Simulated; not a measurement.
C in space group Fd-3m (No. 227; C on 8b, C on 32e, C on 96g) at seven volumes, DFT-r²SCAN with PAW potentials, the cubic cell held fixed and the atoms relaxed at each. One row is withheld.

```
V (Å³/atom)  P (GPa)  gap on the k-mesh (eV)
-----------  -------  ----------------------
5.941          43.25                    3.88
6.137          26.75                    3.92
6.333          12.43                    3.95
6.529          -0.01                    3.98
6.725              ?                       ?
6.920         -20.20                    4.03
7.116         -28.34                    4.05
```

Task: Fit the shown pressures and predict the withheld one.

Result: P = (3/2)B₀(x^(7/2) − x^(5/2))[1 + (3/4)(B′ − 4)(x − 1)] with x = (V₀/V)^(2/3). Least squares on the six rows gives V₀ = 6.529 Å³/atom, B₀ = 386 GPa, B′ = 3.67. At V = 6.725, x = 0.9805 and P = -10.81 GPa. The run itself gave -10.82 GPa.

Task: Do the same for the gap.

Result: A parabola in y = ln(V/V₀) gives E_g = 3.98 + (0.9)y + (-1)y² eV; at y = 0.0296 that is 4.01 eV. The run gave 4.01 eV.

The start of the workflow was typed in or built on a structure type. It is not diamond, the usual phase in this space group, but a hypothetical carbon framework of the type-II clathrate kind with empty cages. The r²SCAN relaxation kept the symmetry of its start; its stability against distortions is not shown here.

Potentials: the later of the program's two PAW sets.
